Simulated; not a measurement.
The following input was run with an electronic-structure code.

```yaml
crystal:
  lattice:
    - [2.5173255999, 1.4533786128, 2.3066623887]
    - [-2.5173255999, 1.4533786128, 2.3066623887]
    - [0.0, -2.9067572255, 2.3066623887]
  atoms:
    - { symbol: Sr, position: [0.030109421, -0.0275748134, -0.0101646795] }
    - { symbol: C, position: [0.591558, 0.591558, 0.591558] }
    - { symbol: C, position: [0.408442, 0.408442, 0.408442] }
basis:
  ecutwfc: 420
kpoints:
  mp_grid: { grid: [9, 9, 9] }
hamiltonian:
  xc: pbe
scf:
  occupations: { method: gaussian, width: 0.02 }
output:
  forces: true
  stress: true
  eigenvalues: true
```

Command:
```bash
dft run input.yaml --threads 1 --pin off --max-ram 1331MiB --backend cpu --events-out ev --progress --plain --runs-dir out
```

Level of theory: DFT PBE, scalar-relativistic, plane waves, PAW.

Part of what the program printed, abridged (final results; tables in files aren't shown):

```
SCF 1 converged in 6 iterations: F = -4045.616333 eV  dr2 = 2.80e-9
SCF converged after 6 iterations
Free energy (F): -4045.616333 eV
Harris-Foulkes:  -4045.616333 eV  (|F-HF|=6.96e-10)
Internal energy: -4045.616333 eV  (E = F + TS)
E sigma→0 (E₀):  -4045.616333 eV
Fermi energy:    7.380112 eV
--- Per-component energies (eV) ---
  E_band       = -88.749491
  E_kinetic    = 417.636661
  E_local      = -805.519089  (includes V_loc(G=0)·N_el)
  E_nonlocal   = 257.992992
  E_hartree    = 186.637160
  E_xc         = -268.255413
  E_vxc        = -279.314987  (∫ρ·V_xc dr)
  E_paw        = -2892.197603  (= ΣΔE_a)
  E_vpaw       = -52.819404  (= ΣTr[D̂ρ^β])
  E_aug_tail   = 0.000011  (compensation charges beyond the density's cutoff)
  E_ewald      = -941.911053
  E_smearing   =  0.000000  (= −TS)
--- Forces (eV/Å), atoms counted from 1 ---
  atom   1  Sr    -0.17549052    -0.04127150     0.05333860
  atom   2  C      0.09901893     0.03829821    -0.21173610
  atom   3  C      0.07643061     0.00296450     0.15839963
--- Stress (GPa, compression-positive) ---
        0.421374       0.136273      -0.066020
        0.136273      -0.025108      -0.129950
       -0.066020      -0.129950      -0.760219
  P = ⅓ Tr σ = -0.1213 GPa (-1.213 kbar)
--- Band table (eV; the first three rows and the last of 365) ---
  k-point 0: bands = ["-27.4523", "-9.3429", "-9.3349", "-9.2400", "-6.2596", "3.9852", "4.0637", "5.7070", "5.7198", "8.3085", "8.3478", "12.7022", "12.7320"]
  k-point 1: bands = ["-27.4487", "-9.3963", "-9.3349", "-9.2496", "-6.1916", "3.5187", "4.3571", "5.6057", "5.6971", "8.4389", "8.7816", "12.5585", "12.8479"]
  k-point 2: bands = ["-27.4395", "-9.5634", "-9.3212", "-9.2446", "-6.0262", "2.8944", "4.5717", "5.4884", "5.6307", "8.7529", "9.8434", "12.1733", "13.0541"]
  k-point 364: bands = ["-27.4152", "-9.8265", "-9.3296", "-9.2777", "-5.7313", "2.2046", "4.4201", "5.1861", "5.5255", "10.0886", "11.5137", "11.6235", "13.5050"]
```

The calculation finished and met its thresholds.

Cost: the PBE single point behind this (3 atoms in its input) took 37 s of wall time on one thread (processor not recorded). The program was a development build.
